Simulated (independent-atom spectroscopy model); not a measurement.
Model calculation of the refractive index n = 1 − δ + i β from Henke atomic scattering factors, independent atoms; the tables cover 30 eV to 30 keV.

The intended calculation: Li₆Mn₅O₁₀, density 3.601 g/cm³, photon energy 1740 eV.

**Question.** This was typed. What does the program do?

```yaml
formula: Li6Mn5O10
density: -3.601   # g/cm3
photon_energy: 1740   # eV
```

**Answer.** It refuses the input: density must be positive. The density has a minus sign. The sound input gives δ = 2.347e-04 and β = 3.101e-05.
